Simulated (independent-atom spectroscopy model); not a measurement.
## Electron backscattering and penetration of FeI₂

Material: FeI₂, density 5.39 g/cm³ (from a cell in the Crystallography Open Database). Monte Carlo simulation with 6000 electron tracks, free-atom Dirac elastic cross sections and the Joy-Luo stopping power; no straggling, secondaries or channelling.

Input settings:

```yaml
task: "sem"
elements: ["Fe", "I"]
counts: [1, 2]
density: 5.39   # g/cm^3
beam_energy: [3, 10, 50]   # keV
tilt: 30   # deg
```

Beam tilt 30° from the normal.

| beam (keV) | backscatter coefficient | mean exit energy / beam energy | depth holding 99 % of tracks (nm) | median deposition depth (nm) | radius holding 90 % of exits (nm) |
| --- | --- | --- | --- | --- | --- |
| 3 | 0.41 | 0.72 | 96 | 26 | 48 |
| 10 | 0.43 | 0.74 | 570 | 160 | 310 |
| 50 | 0.45 | 0.76 | 7900 | 2200 | 4200 |

Run: 2.0 s of CPU time on 1 thread of Intel(R) Xeon(R) Processor @ 2.60GHz (shared host), peak memory 0.87 GiB.
